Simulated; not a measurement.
Given:

KTaO3:
```
CELL_PARAMETERS angstrom
      4.02445     0.00000     0.00000
      0.00000     4.02445     0.00000
      0.00000     0.00000     4.02445
ATOMIC_POSITIONS crystal
  K  0.50000 0.50000 0.50000
  Ta 0.00000 0.00000 0.00000
  O  0.00000 0.50000 0.00000
  O  0.50000 0.00000 0.00000
  O  0.00000 0.00000 0.50000
```

This is the PBE-relaxed structure.

**Question.** All from PBE (plane waves, PAW), unless another level is named. Predict the electronic dielectric constant ε∞ (DFPT).

**Answer.** 5.41.

**Question.** Predict the Born charges (a third of the trace).

**Answer.** K +1.15, Ta +8.74, O -3.30 e.

Space group Pm-3m (cubic perovskite). The cell was relaxed with PBE under the symmetry of its start. At this level the phase is dynamically unstable (imaginary phonons). The run is not spin-polarised. Scalar-relativistic: spin–orbit coupling is off unless named, which matters more the heavier the elements.

Potentials: the later of the program's two PAW sets.
